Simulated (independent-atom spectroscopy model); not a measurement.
## Ho₂SeO₂: ion backscattering

Material: Ho₂SeO₂, density 8.62 g/cm³ (from a cell in the Crystallography Open Database). Simulated ion backscattering from a thin film (Rutherford cross sections with L'Ecuyer screening, mean atomic weights, no energy loss or resonances); ideal resolution, and atoms about as light as the ion give no peak.

Conditions: 1.5 MeV ⁴He ions, scattering angle 170°.

```csv
energy (keV),assignment,relative intensity,kinematic factor,cross section (b/sr)
544,O,1.3,0.3625,0.132
1226,Se,13.0,0.8176,2.67
1362,Ho,100.0,0.9081,10.3
```

Task: How do the shares of the listed intensity compare with the atomic fractions?

Result: Ho: 87.5 % of the intensity, 40.0 % of the atoms; Se: 11.3 % of the intensity, 20.0 % of the atoms; O: 1.1 % of the intensity, 40.0 % of the atoms. The Rutherford cross section grows roughly as Z².
